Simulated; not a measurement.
EuO (rock salt, Fm-3m) at seven volumes, DFT-PBEsol with PAW potentials, scaled uniformly. One row is withheld.

```
V (Å³/atom)  P (GPa)
-----------  -------
13.949         12.93
14.408          7.69
14.868          3.55
15.328          0.01
15.788         -3.14
16.248             ?
16.708         -7.89
```

### Question
Fit the shown pressures and predict the withheld one.

### Answer
P = (3/2)B₀(x^(7/2) − x^(5/2))[1 + (3/4)(B′ − 4)(x − 1)] with x = (V₀/V)^(2/3). Least squares on the six rows gives V₀ = 15.318 Å³/atom, B₀ = 111 GPa, B′ = 4.62. At V = 16.248, x = 0.9615 and P = -5.71 GPa. The run itself gave -5.82 GPa.

The cell was relaxed with PBEsol under the symmetry of its start. The final state is ferromagnetic, chosen from 3 collinear starts compared on coarse meshes (ties went to the first, and starts can fall back to one state), not a proven ground state. Textbook magnetic order: ferromagnetic. Caveat: open 4f shells can settle in a state that is not the lowest. No Hubbard U is applied, and the run gives a metal, whereas real EuO is a ferromagnetic semiconductor with a larger equilibrium volume. The fitted values belong to this metallic state. Scalar-relativistic: spin–orbit coupling is off unless named, which matters more the heavier the elements.

Potentials: the later of the program's two PAW sets.
